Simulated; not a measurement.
Sn (beta-Sn type, space group I4_1/amd)

```xyz
2
Lattice="-2.9735 2.9735 1.6062 2.9735 -2.9735 1.6062 2.9735 2.9735 -1.6062" Properties=species:S:1:pos:R:3 pbc="T T T"
Sn     0.0000     2.9735     0.8031
Sn     0.0000     0.0000     0.0000
```

In this cell atom 2 (Sn, nearest neighbour Sn at 3.080 Å; its periodic images, 3.21 Å or more away, move with it) is moved by s towards the nearest neighbour, unit vector (-0.965, 0.000, -0.261); all other atoms and the cell stay fixed.

Method: PBE (plane waves to 420 eV, PAW, scalar-relativistic). k mesh 13×13×13 (Γ-centred), Fermi-Dirac smearing 0.05 eV. The energy includes the smearing's −TS. With partly filled bands, energies and forces of such displacements shift with the k mesh and the smearing. Sn was relaxed with its symmetry unable to fall. The zero of ΔE is the undisplaced structure.

The scan covers s from -0.620 to 0.620 Å in 11 points.

Problem. Is the energy the same for displacements of ±0.620 Å, and if not, which side lies higher?

Solution. Not even: the positive side lies higher at ±0.620 Å. With its periodic images moving along, the atom's site symmetry in this cell is -4m2.

Problem. What force acts on the atom along the line at s = -0.620 Å?

Solution. 2.63 eV/Å.

Problem. What is the energy change at s = 0.620 Å?

Solution. 1057 meV/cell.

Problem. What is the force constant k = d²E/ds² of this move at s = 0?

Solution. 3.01 eV/Å².

(A displaced cell: forces are minus the slopes of the energy, force constants its curvatures, and phonons follow from these.)
